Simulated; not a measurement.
## How far is this TiGa6 from the hull?

Computed with DFT PBE, scalar-relativistic, plane waves, PAW. All cells share a 420 eV cutoff and Γ-centred k meshes spaced about 0.3 Å⁻¹ or finer (0.25 for metals, 2π included). No spin polarisation.

Energies over the elements count from the elements' standard structures at the same level, with no fitted energy shifts.

All energies are static (0 K, no zero-point motion). For metals, differences of a few meV/atom aren't resolved.

The competitors are the elements and 8 reference phases of this chemical system (from databases or known types: Ti2Ga, Ti2Ga3, Ti3Ga, Ti5Ga3, Ti5Ga4, TiGa, TiGa2, TiGa3), relaxed at the same level; other known phases may be missing.

The candidate was reached from: random cell.

```xyz
7
Lattice="5.6015 0.0000 0.0000 0.0000 5.6015 0.0000 0.0000 0.0000 3.9404" Properties=species:S:1:pos:R:3 pbc="T T T"
Ti    0.0000    0.0000    1.9702
Ga    4.1587    4.1587    0.0000
Ga    1.4428    1.4428    0.0000
Ga    1.4428    4.1587    0.0000
Ga    4.1587    1.4428    0.0000
Ga    0.0000    2.8008    1.9702
Ga    2.8008    0.0000    1.9702
```

Question: Into what would it decompose?

Answer: Its formation energy is -0.199 eV/atom. The lowest competing mixture at this composition is this:

| phase | space group | source | share of atoms | ΔE_f (eV/atom) |
| --- | --- | --- | --- | --- |
| Ga | - | element | 0.4286 | -0.0013 |
| TiGa3 | I4/mmm (No. 139) | COD | 0.5714 | -0.371 |

The lowest database cell of Ga (-0.0013) lies slightly below the reference, hence the non-zero entry.

The mixture lies at -0.213 eV/atom, and the candidate lies 14 meV/atom above it. That margin is within the range where metastable phases are often made. Phonons aren't part of this comparison.
